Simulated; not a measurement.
Formation energy from PBE minus that from PBEsol (eV/atom), each on its own relaxed cell (plane waves, PAW; no spin–orbit coupling, no Hubbard U), over 14 phases of the class «oxides of main-group metals» (taken loosely: CdO and the metal-free SiCO4 are counted in): what sign and size do you expect?

Mean 0.07 eV/atom, median 0.07 eV/atom, mean absolute 0.07 eV/atom; eight in ten lie between 0.03 and 0.10 eV/atom, and 93 % are above zero.

Some cases that may be named, with their rank among the 14 from the lowest: SnO, zinc blende 0.00 eV/atom (rank 1); CdO, rock salt 0.04 eV/atom (rank 3); Mg3SnO, anti-perovskite 0.05 eV/atom (rank 6); MgO, rock salt 0.06 eV/atom (rank 7); SiCO4, I-4 (Si on 2a, C on 2c, O on 8g) 0.09 eV/atom (rank 12).

The phases are those computed here (of each formula those with measured values and the lowest at some level), not a balanced benchmark, and neither functional is the truth. Pairs that end in unlike spin orders or unlike minima (c/a over 6 % apart, 30 % for weakly bound crystals), magnets with 4f shells, solids of gases and phases set aside for tests are left out.

Typed or built starts, not in the databases checked: SnO, zinc blende; Mg3SnO, anti-perovskite; SiCO4, I-4 (Si on 2a, C on 2c, O on 8g). Not the usual ambient phase: SnO, zinc blende; SiCO4, I-4 (an ordered model cell). Unstable at this level: SnO, zinc blende with PBEsol. All cells were relaxed under the symmetry of their starts (and spin orders); stability against distortions was not tested throughout. Spin–orbit coupling is left out wherever it is not named.

Potentials: the earlier of the program's two PAW sets. The files were generated under PBE; for other functionals the program regenerates the frozen cores, and for LDA and PBEsol the local potential too.

The program is a plane-wave DFT code.

Formation energies count from the lowest solids of the elements computed at the same level, not from gases.
